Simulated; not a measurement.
Here is the system:

MgSe:
```xyz
4
Lattice="4.2226 0.0000 0.0000 -2.1113 3.6568 0.0000 0.0000 0.0000 6.8159" Properties=species:S:1:pos:R:3 pbc="T T T"
Mg     2.1113     1.2189     3.3956
Mg     0.0000     2.4379     6.8035
Se     2.1113     1.2189     5.9762
Se     0.0000     2.4379     2.5683
```

This is the r²SCAN-relaxed structure.

### Question
All from DFT-r²SCAN with PAW potentials, unless another level is named. Predict the band gap.

### Answer
3.35 eV (direct).

### Question
Next, the formation energy from the elements (no fitted shifts)?

### Answer
-1.47 eV/atom.

### Question
What about the valence-band maximum?

### Answer
at Γ.

Space group P6_3mc (wurtzite). The workflow started from a Materials Project entry (that database holds measured and hypothetical structures alike); the Crystallography Open Database copy checked does not list it. COD files the formula under space group No. 225, so this cell is another polymorph or a model. Whether it is the stable phase at ambient conditions was not checked. Symmetry was held in the r²SCAN relaxation; its stability against distortions is not shown here. The references are the lowest solids computed at this level, not always the standard phases. Spin–orbit coupling is left out wherever it is not named.

Potentials: the earlier of the program's two PAW sets.
